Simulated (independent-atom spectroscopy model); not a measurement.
# X-ray reflectivity of La / ZrO₂ / GaAs

Calculated: specular X-ray reflectivity by Parratt recursion with Névot-Croce roughness and Henke factors; no beam divergence or background; θ is the grazing angle of incidence, not 2θ. Photon energy 17479.3 eV; layers from the top.

```
layer  density (g/cm³)  thickness (nm)  roughness of its top (nm)
   La             5.81            2.08                       0.69
 ZrO₂             5.13            3.07                       0.62
 GaAs             5.32       substrate                       0.52
```

```tsv
θ (°)	log₁₀ R
0.1	-0.03
0.15	-0.46
0.2	-1.61
0.25	-2.22
0.3	-2.60
0.35	-2.86
0.4	-3.10
0.45	-3.36
0.5	-3.65
0.55	-3.98
0.6	-4.32
0.65	-4.63
0.7	-4.87
0.75	-5.07
0.8	-5.28
0.85	-5.54
0.9	-5.88
0.95	-6.31
1	-6.80
1.05	-7.18
1.1	-7.28
1.15	-7.34
1.2	-7.49
1.25	-7.76
1.3	-8.16
1.35	-8.72
```

The reflectivity stays below one half from 0.15° on. Away from its ends the grid shows no minima deeper than 0.02 in log₁₀ R, and log₁₀ R is -8.7 at 1.35°.
